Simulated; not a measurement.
RaAg in the CsCl-type structure

Computed with an electronic-structure code (plane waves, PAW, 600 eV cutoff): PBEsol, scalar-relativistic, no spin polarisation, 8×8×8 k-mesh, Gaussian smearing of 0.05 eV. The datasets are the program's generated set soft_2.

```cif
data_structure
_symmetry_space_group_name_H-M 'Pm-3m'
_symmetry_Int_Tables_number 221
_cell_length_a 4.1225
_cell_length_b 4.1225
_cell_length_c 4.1225
_cell_angle_alpha 90.000
_cell_angle_beta 90.000
_cell_angle_gamma 90.000
_cell_volume 70.06
loop_
_atom_site_label
_atom_site_type_symbol
_atom_site_symmetry_multiplicity
_atom_site_Wyckoff_symbol
_atom_site_fract_x
_atom_site_fract_y
_atom_site_fract_z
_atom_site_occupancy
Ra1 Ra 1 a 0.00000 0.00000 0.00000 1
Ag1 Ag 1 b 0.50000 0.50000 0.50000 1
```

The start was a prototype's sites filled with these elements, not a measured cell.

The cell above was scaled in volume, its shape and atoms being fixed by the lattice's symmetry. Energies are counted from the cell above.

The cell is relaxed to zero pressure at this level.

```
V (Å³/atom)  ΔE (meV/atom)  P from the stress (GPa)
     33.630           5.24                     1.14
     34.331           1.33                     0.54
     35.031           0.00                     0.00
     35.732           1.01                    -0.49
     36.433           4.10                    -0.94
```

**Question.** Do the energies and the pressures agree? Compare −ΔE/ΔV between neighbouring points (1 meV/Å³ = 0.1602 GPa) with the mean of their pressures.

**Answer.** 
```
interval (Å³/atom)  −ΔE/ΔV (GPa)  mean P (GPa)
    33.63 to 34.33           0.9           0.8
    34.33 to 35.03           0.3           0.3
    35.03 to 35.73          -0.2          -0.2
    35.73 to 36.43          -0.7          -0.7
```
They differ by 0.05 GPa at most.

**Question.** What do the two routes give for V0, B0 and B0′?

**Answer.** A third-order Birch–Murnaghan fit of the energies: V0 = 35.07 Å³/atom, B0 = 26 GPa, B0′ = 4.3. A polynomial of P in ln V, with B = −dP/d ln V at P = 0: V0 = 35.03 Å³/atom, B0 = 26 GPa, B0′ = 3.8. B0′ isn't converged to its last digit.

B0·V0 = 26.5 GPa × 35.07 Å³ = 5.79 eV/atom sets the scale: near the minimum ΔE ≈ ½ B0 V0 x², with x = V/V0 − 1, and a pressure of 0.26 GPa squeezes the volume by about 1 %. At the ends of the curve: x = −4.1 % predicts 4.9 meV/atom and the run gives 5.2; x = +3.9 % predicts 4.4 meV/atom and the run gives 4.1. The lopsidedness is anharmonic: atoms resist being pushed together more than being pulled apart.

No spin–orbit coupling, a notable omission for heavy elements. The run is a metal.

Cost: 5 of the runs behind this (PBEsol single point; inputs of 2 atoms) took 1.5 to 4 s of wall time each (median 1.7 s), on 4 threads (processor not recorded). The program was a development build.
